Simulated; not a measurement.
A starting guess for SrTe:

```
CELL_PARAMETERS angstrom
      0.00000     3.23500     3.23500
      3.23500     0.00000     3.23500
      3.23500     3.23500     0.00000
ATOMIC_POSITIONS crystal
  Sr 0.00000 0.00000 0.00000
  Te 0.50000 0.50000 0.50000
```

**Question.** What pressure does PBEsol (plane waves, PAW) find here?

**Answer.** 2.6 GPa.

**Question.** Cell and atoms are relaxed under the start's symmetry. What changes?

**Answer.** The volume grows by 6.6 % and the energy changes by -17 meV/atom; space group Fm-3m. Structure at the end of this first relaxation, on a coarse k-mesh:
```
CELL_PARAMETERS angstrom
      0.00000     3.30486     3.30486
      3.30486     0.00000     3.30486
      3.30486     3.30486     0.00000
ATOMIC_POSITIONS crystal
  Sr 0.00000 0.00000 0.00000
  Te 0.50000 0.50000 0.50000
```

Symmetry was held in the PBEsol relaxation. Scalar-relativistic: spin–orbit coupling is off unless named, which matters more the heavier the elements.

Potentials: the later of the program's two PAW sets.
